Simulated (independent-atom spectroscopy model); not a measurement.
Simulated ion backscattering from a thin film (Rutherford cross sections with L'Ecuyer screening, mean atomic weights, no energy loss or resonances); ideal resolution, and atoms about as light as the ion give no peak. Conditions: 0.2 MeV ¹H ions, scattering angle 165°.

Q: Which composition gives this spectrum?

```csv
energy (keV),relative intensity
143.7,1.5
186.3,14.2
195.5,100.0
```

In this model the signal per atom, relative to the largest, is 0.00757 for the peak at 143.7, 0.142 for the peak at 186.3, 1.00 for the peak at 195.5.

A. Lu₂FeC₄
B. LuFeC₂
C. Lu₂Fe₁₇C₃
D. Lu₂Fe₂C

A: B. Assignments: 143.7 C, 186.3 Fe, 195.5 Lu. Intensity over signal per atom gives C 1.5/0.00757 ≈ 200, Fe 14.2/0.142 ≈ 100, Lu 100.0/1.00 ≈ 100, in the ratio 2 : 1 : 1.
